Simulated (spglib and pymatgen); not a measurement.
# ZnPt: one structure

Space group P4/mmm (No. 123); a = 2.8509 Å, b = 2.8509 Å, c = 3.4946 Å, α = 90.00°, β = 90.00°, γ = 90.00°

```csv
atom,site,symmetry,x,y,z
Zn,1d,4/mmm,0.5000,0.5000,0.5000
Pt,1a,4/mmm,0.0000,0.0000,0.0000
```

Task: Compute the powder pattern for neutron radiation (λ = 1.5401 Å).

Result: Simulated powder pattern, neutron, λ = 1.5401 Å (kinematic, ideal powder, no thermal factors, coherent scattering alone; the 30 strongest lines at most, above 1 %, up to 2θ = 90°):

| 2θ (°) | I/Imax (%) | hkl |
|---|---|---|
| 25.46 | 4.0 | (001) |
| 31.34 | 5.3 | (100) |
| 40.80 | 100 | (101) |
| 44.91 | 42 | (110) |
| 52.30 | 16 | (002) |
| 52.33 | 4.3 | (111) |
| 62.25 | 3.3 | (102) |
| 65.40 | 23 | (200) |
| 71.36 | 41 | (112) |
| 71.39 | 2.7 | (201) |
| 74.31 | 2.6 | (210) |
| 80.02 | 72 | (211) |
| 88.40 | 33 | (202) |

Structure: Materials Project mp-894, relaxed with DFT. Analysis: spglib and pymatgen, 0.01 Å.
